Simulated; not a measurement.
This Ti2Si6Mo structure is the end of a relaxation. The cell was found from a structure generator's guess, not taken from experiment.

All numbers below come from DFT PBE, scalar-relativistic, plane waves, PAW. Cutoff 420 eV, Γ-centred mesh, Gaussian smearing, no spin polarisation.

```
CELL_PARAMETERS angstrom
0.00000 4.05041 6.86107
2.27366 0.00000 6.86107
2.27366 4.05041 0.00000
ATOMIC_POSITIONS crystal
Ti 0.67027 0.67027 0.32973
Ti 0.32973 0.32973 0.67027
Si 0.33220 0.99570 0.00430
Si 0.66610 0.33390 0.66610
Si 0.00430 0.66780 0.33220
Si 0.99570 0.33220 0.66780
Si 0.33390 0.66610 0.33390
Si 0.66780 0.00430 0.99570
Mo 0.00000 0.00000 0.00000
```

Energies over the elements count from the elements' standard structures at the same level, with no fitted energy shifts.

Question: Find its symmetry and describe it.

Answer: Fmmm (No. 69). Conventional cell: a = 4.547 Å, b = 8.101 Å, c = 13.722 Å. Ti has 10 Si at 2.65–2.70 Å, 2 Ti at 3.16 Å and 2 Mo at 3.26 Å; around Si on a site of symmetry m lie 5 Si at 2.62–2.73 Å, 1 Mo at 2.63 Å, 4 Ti at 2.65–2.69 Å and 4 Si at 3.20–3.28 Å; around Si on a site of symmetry m2m lie 5 Si at 2.62–2.69 Å, 3 Mo at 2.64–2.70 Å, 2 Ti at 2.70 Å and 4 Si at 3.20 Å; Mo is surrounded by 10 Si at 2.63–2.70 Å and 4 Ti at 3.26 Å.

Question: How far does it lie from the elements in energy?

Answer: −0.43 eV/atom. A negative formation energy is needed for stability but isn't enough: competing phases decide.

Question: Is it a metal?

Answer: Yes, bands cross the Fermi level on the 10×10×10 mesh.

The last run used a 10×10×10 mesh for its 9-atom cell and Gaussian smearing of 0.10 eV. Symmetry constrained the relaxation, so the result can be a saddle point.

Wall-clock times with 9 atoms in the input, where recorded: PBE single point (2 runs), 16 to 48 s each; PBE cell relaxation (2 runs), 77 s to 6.9 min each. They ran on one thread of AMD EPYC (Zen 3). Launch command: `dft run input.yaml --threads 1 --pin off --max-ram 2560MiB --backend cpu --events-out ev --progress --plain --runs-dir out`. Each time covers all that its run computed. The hosts were shared, and the program was a development build.
